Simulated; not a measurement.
**Question.** ZnO (zinc blende, space group No. 216) is relaxed with DFT-PBE with PAW potentials. What lattice parameters of the conventional cell result?

**Answer.** a = 4.618 Å.

**Question.** Is it a metal or does it have a gap at this level?

**Answer.** A gap of 0.64 eV, direct.

Space group F-43m (zinc blende). A made-up cell: these elements were put on the sites of a structure type; the Crystallography Open Database files this formula in space group No. 216, but the cells were not matched. It is not the phase usual at ambient conditions (space group No. 186). Symmetry was held in the PBE relaxation; phonons on a q-mesh show no instability.

Potentials: the later of the program's two PAW sets.
